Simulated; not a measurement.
The cell whose phonons are given is a generated cell of Nb: the first start was made by placing the elements on the sites of a structure type, and the end was not matched to a known phase here, so it may be hypothetical. Known forms of Nb include space group No. 229.

Phonons of a relaxed structure of Nb by density-functional perturbation theory (low response-accuracy setting, no LO–TO term) at Γ and zone-boundary points with q components 0 or ½ of the primitive reciprocal vectors. The numbers are results of PBE (plane waves to 420 eV, PAW, scalar-relativistic), not measurements. Γ-centred k-mesh 20×20×18, Fermi–Dirac smearing 0.05 eV. The values are rounded to 5 cm⁻¹; in metals and narrow-gap cells they move by 10 % and more with mesh and smearing.

```
Nb
1.0
    2.86783     0.00000     0.00000
   -1.43392     2.48362     0.00000
    0.00000     0.00000     2.72308
Nb
1
Direct
  0.00000   0.00000   0.00000
```

Space group P6/mmm (No. 191), AFLOW prototype A_hP1_191_a (A_f, as in Sn).

Problem. Is this structure dynamically stable at those wavevectors?

Solution. It is dynamically unstable: imaginary modes at M (½, 0, 0) (115i cm⁻¹), A (0, 0, ½) (110i cm⁻¹).

Problem. Give the phonon wavenumbers.

Solution. 
```
q            wavenumbers (cm⁻¹; i marks imaginary)
-----------  -------------------------------------
Γ                                           0 (×3)
M (½, 0, 0)                         115i, 115, 235
A (0, 0, ½)                         110i (×2), 270
L (½, 0, ½)                           80, 220, 290
```

Problem. The atoms are displaced along the most unstable mode at M (½, 0, 0) (largest move 0.15 Å) and cell and atoms are relaxed. What results?

Solution. The pattern moves Nb by 1.00 (largest amplitude of each element, relative to the largest of all) and lowers the symmetry to Pmmn (No. 59) in a cell of 2 atoms. On relaxation it does not go back: it reaches I4/mmm (No. 139), 0.47 eV/atom below the parent; volume -4.7 %.

Space group I4/mmm (No. 139); a = 2.745 Å, b = 2.745 Å, c = 4.904 Å, α = 90.00°, β = 90.00°, γ = 90.00°

| atom | site | symmetry | x | y | z |
|---|---|---|---|---|---|
| Nb | 2a | 4/mmm | 0.0000 | 0.0000 | 0.0000 |
(The calculation used a cell of 1 atom; values per cell refer to that cell.)

Problem. The atoms are displaced along the most unstable mode at A (0, 0, ½) (one member of a degenerate set) (largest move 0.15 Å) and cell and atoms are relaxed. What results?

Solution. The pattern moves Nb by 1.00 (largest amplitude of each element, relative to the largest of all) and lowers the symmetry to Cmcm (No. 63) in a cell of 2 atoms. On relaxation it does not go back: it reaches Cmcm (No. 63), AFLOW prototype A_oC4_63_c (A20), 0.42 eV/atom below the parent; volume -4.2 %.

Space group Cmcm (No. 63); a = 2.656 Å, b = 5.599 Å, c = 4.997 Å, α = β = γ = 90.00°

```csv
atom,site,symmetry,x,y,z
Nb,4c,m2m,0.0000,0.1353,0.2500
```
(The calculation used a cell of 2 atoms; values per cell refer to that cell.)

No spin polarisation in the result.
